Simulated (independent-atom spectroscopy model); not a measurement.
## X-ray reflectivity of Ni / SrTiO₃

Simulated: specular X-ray reflectivity by Parratt recursion with Névot-Croce roughness and Henke factors; no beam divergence or background; θ is the grazing angle of incidence, not 2θ. Photon energy 8047.8 eV; layers from the top.

| layer | density (g/cm³) | thickness (nm) | roughness of its top (nm) |
| --- | --- | --- | --- |
| Ni | 7.9 | 7.67 | 0.12 |
| SrTiO₃ | 5.12 | substrate | 0.71 |

```
θ (°)  log₁₀ R
  0.1    -0.01
 0.15    -0.01
  0.2    -0.01
 0.25    -0.02
  0.3    -0.04
 0.35    -0.27
  0.4    -0.53
 0.45    -0.81
  0.5    -1.14
 0.55    -1.50
  0.6    -1.89
 0.65    -2.24
  0.7    -2.42
 0.75    -2.43
  0.8    -2.41
 0.85    -2.42
  0.9    -2.48
 0.95    -2.58
    1    -2.72
 1.05    -2.89
  1.1    -3.07
 1.15    -3.23
  1.2    -3.34
 1.25    -3.39
  1.3    -3.39
 1.35    -3.39
  1.4    -3.41
 1.45    -3.45
  1.5    -3.52
 1.55    -3.60
  1.6    -3.70
 1.65    -3.80
  1.7    -3.89
 1.75    -3.95
  1.8    -4.00
 1.85    -4.02
  1.9    -4.04
 1.95    -4.07
    2    -4.11
 2.05    -4.15
  2.1    -4.21
 2.15    -4.26
  2.2    -4.32
 2.25    -4.38
  2.3    -4.42
 2.35    -4.46
  2.4    -4.49
 2.45    -4.53
  2.5    -4.56
 2.55    -4.59
  2.6    -4.63
 2.65    -4.67
  2.7    -4.70
 2.75    -4.74
  2.8    -4.78
 2.85    -4.82
  2.9    -4.85
 2.95    -4.89
    3    -4.92
 3.05    -4.95
```

The reflectivity stays below one half from 0.4° on. Away from its ends the grid shows no minima deeper than 0.02 in log₁₀ R, and log₁₀ R is -4.9 at 3.05°.
